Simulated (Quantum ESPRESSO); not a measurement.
```
Al2O3
1.0
    5.89640    -1.45374     0.00000
    5.89640     1.45374     0.00000
   -1.36444     0.00000     5.44686
O Al
6 4
Cartesian
  8.68223   0.00000   4.85310
  1.74613   0.00000   0.59376
  4.93974   0.00000   4.04402
  5.48862   0.00000   1.40284
  1.27242   0.00000   3.08788
  9.15594   0.00000   2.35898
 10.44708   0.00000   1.11307
 -0.01872   0.00000   4.33380
  7.32686   0.00000   1.72916
  3.10150   0.00000   3.71770
```

The geometry is that of Materials Project entry mp-7048, symmetrised and not relaxed again.

Q: What does PBEsol (pw.x of Quantum ESPRESSO, ONCV potentials, without SOC) give for the electronic structure near the Fermi level?

A: The PBEsol gap is indirect, 4.66 eV, from Z to Γ; the smallest direct gap is 4.95 eV. 

This is not the ordinary phase of the substance.
